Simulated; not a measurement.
All numbers below come from DFT PBE, scalar-relativistic, plane waves, PAW, and for the lanthanide a 4f-in-core norm-conserving potential. All cells share a 690 eV cutoff and Γ-centred k meshes spaced at most about 0.3 Å⁻¹ (about 0.25 or finer for metals, 2π included). No spin polarisation.

All energies are static (0 K, no zero-point motion).

Two forms of Sm₂MgH were relaxed alike.

1.

```
Sm Mg H
1.0
     3.32242    0.00000    0.00000
     0.00000    3.32242    0.00000
     0.00000    0.00000    8.06267
Sm Mg H
2 1 1
Direct
  0.50000 0.50000 0.29976
  0.50000 0.50000 0.70024
  0.00000 0.00000 0.00000
  0.00000 0.00000 0.50000
```

2.

```
Sm Mg H
1.0
     3.73461    0.00000    0.00000
     0.00000    3.73461    0.00000
     0.00000    0.00000    8.06120
Sm Mg H
2 1 1
Direct
  0.00000 0.00000 0.76124
  0.00000 0.00000 0.23876
  0.50000 0.50000 0.00000
  0.00000 0.00000 0.50000
```

Problem. Which is lower in energy, and by how much?

Solution. They are level within the accuracy (2 meV/atom apart, with cell 1 the lower in these runs). Cell 1 has space group P4/mmm (No. 123), 22.2 Å³/atom and no gap on its mesh; cell 2 has space group P4/mmm (No. 123), 28.1 Å³/atom and no gap. Counting Mg or Sm atoms around H (for each partner element, those within 1.25 times its shortest distance or 1.15 times the sum of covalent radii, where it is the nearest in units of that sum or under 1.3), cell 1 has H 8 and cell 2 has H 2. In cell 1, Sm has 4 H at 2.85 Å, 5 Sm at 3.23–3.32 Å and 4 Mg at 3.37 Å; Mg has 4 Mg at 3.32 Å and 8 Sm at 3.37 Å; around H lie 8 Sm at 2.85 Å and 4 H at 3.32 Å. In cell 2, Sm is surrounded by 1 H at 2.11 Å, 4 Mg at 3.27 Å, 5 Sm at 3.73–3.85 Å and 1 Sm at 4.21 Å; around Mg lie 8 Sm at 3.27 Å and 4 Mg at 3.73 Å; around H lie 2 Sm at 2.11 Å. Both come from invented guesses.

For metals, differences of a few meV/atom aren't resolved. With hydrogen, zero-point motion can shift such differences by 10 meV/atom or more. Cells relaxed within their symmetry can be saddle points.

The lanthanide is trivalent by construction, without f bands, f moments or other valences.
